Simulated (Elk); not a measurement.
Doping LaTl through the nuclear charge of Tl

In a virtual crystal each site holds one averaged atom with a fractional nuclear charge, a model of a random alloy or of doping without local disorder.

The cell is held:

```
cell (Å)
  3.9360 0.0000 0.0000
  0.0000 3.9360 0.0000
  0.0000 0.0000 3.9360
atom  nuclear charge  fractional position
  1  57.00  0.0000 0.0000 0.0000
  2  81.00  0.5000 0.5000 0.5000
```

The cell is entry 1523872 of the Crystallography Open Database, unrelaxed.

Computed with Elk 11.2.3 (with local patches); functional PBE, scalar-relativistic. Settings: a Γ-centred 8×8×8 k mesh, Fermi–Dirac smearing of 0.054 eV, R·Kmax = 7.5, lmax = 8, sphere radii La 3.05, Tl 3.05 bohr, no spin polarisation. Methods: all-electron APW+lo with Dirac cores.

Spin–orbit coupling is left out of the bands (the Dirac cores keep it), which matters for the heavy atoms. Elk's basis wasn't converged run by run.

Atom 2 changes charge, and the electrons follow. A fractional atom takes the basis of the next heavier element. The La 4d5/2 level counts as depth below the Fermi level (valence top where gapped). N(EF) comes from the interpolated density of states, gaps from the mesh and a band path.

```
                              charges  gap (eV)  N(EF), interpolated DOS (states/eV/atom)  sphere electrons − Z, atom 2  interstitial electrons  La 4d5/2 (eV)
                        80.85 (Hg–Tl)      0.00                                      0.94                        -0.603                   2.550          96.19
                           81.00 (Tl)      0.00                                         ?                        -0.636                   2.573          96.17
                        81.05 (Tl–Pb)      0.00                                      0.69                        -0.651                   2.583          96.18
                        81.10 (Tl–Pb)      0.00                                      0.62                        -0.662                   2.590          96.19
                        81.20 (Tl–Pb)      0.00                                      0.60                        -0.680                   2.601          96.20
host + 0.20 e on a uniform background      0.00                                      0.58                             ?                   2.653          96.26
```

**Question.** Fill in "sphere electrons − Z, atom 2" for the row "host + 0.20 e on a uniform background".

**Answer.** -0.587.

**Question.** What belongs in the row "81.00 (Tl)", column "N(EF), interpolated DOS (states/eV/atom)"?

**Answer.** 0.78.

**Question.** Test the rigid-band picture on the row 81.05 (Tl–Pb).

**Answer.** It adds 0.05 electrons a cell. With a mean N(EF) of 1.47 states/eV a cell, rigid bands would move the Fermi level by +0.03 eV. The La 4d5/2 level deepens by +0.01 eV. The two needn't agree, since the added charge also shifts the potential at the watched atom.

Run times: 6 timed runs behind this (inputs of 2 atoms) needed 19 to 20 s of wall time each (median 19 s), on one thread of Intel Xeon 6975P-C (Granite Rapids). Launch command: `OMP_NUM_THREADS=1 elk`. The machines were shared, so the times are rough.
